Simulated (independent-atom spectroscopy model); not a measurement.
Model calculation of the refractive index n = 1 − δ + i β from Henke atomic scattering factors, independent atoms; the tables cover 30 eV to 30 keV.

The intended calculation: EuY₂O₄, density 5.672 g/cm³, photon energy 12398.4 eV.

Task: This was typed. What does the program do?

```yaml
formula: Eu4Y2O
density: 5.672   # g/cm3
photon_energy: 12398.4   # eV
```

Result: It runs and returns δ = 6.397e-06, β = 5.519e-07. The atom counts were typed in reverse order, Eu₄Y₂O for EuY₂O₄. The sound input gives δ = 6.641e-06 and β = 3.387e-07.
